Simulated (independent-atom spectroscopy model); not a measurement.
## X-ray reflectivity of Co / SrTiO₃

Simulated: specular X-ray reflectivity by Parratt recursion with Névot-Croce roughness and Henke factors; no beam divergence or background; θ is the grazing angle of incidence, not 2θ. Photon energy 10000 eV; layers from the top.

| layer | density (g/cm³) | thickness (nm) | roughness of its top (nm) |
| --- | --- | --- | --- |
| Co | 8.31 | 25.3 | 0.3 |
| SrTiO₃ | 5.12 | substrate | 0.46 |

(θ (°), log₁₀ R): (0.080, -0.02), (0.110, -0.03), (0.140, -0.04), (0.170, -0.05), (0.200, -0.07), (0.230, -0.08), (0.260, -0.11), (0.290, -0.17), (0.320, -0.34), (0.350, -0.87), (0.380, -0.92), (0.410, -1.33), (0.440, -1.60), (0.470, -1.46), (0.500, -1.72), (0.530, -2.17), (0.560, -2.00), (0.590, -1.95), (0.620, -2.25), (0.650, -2.63), (0.680, -2.41), (0.710, -2.33), (0.740, -2.57), (0.770, -2.98), (0.800, -2.82), (0.830, -2.66), (0.860, -2.81), (0.890, -3.20), (0.920, -3.23), (0.950, -2.99), (0.980, -3.02), (1.010, -3.32), (1.040, -3.59), (1.070, -3.35), (1.100, -3.25), (1.130, -3.42), (1.160, -3.77), (1.190, -3.74), (1.220, -3.52), (1.250, -3.55)

The reflectivity stays below one half from 0.32° on. Away from its ends the grid shows 7 minima deeper than 0.02 in log₁₀ R, and log₁₀ R is -3.5 at 1.25°.
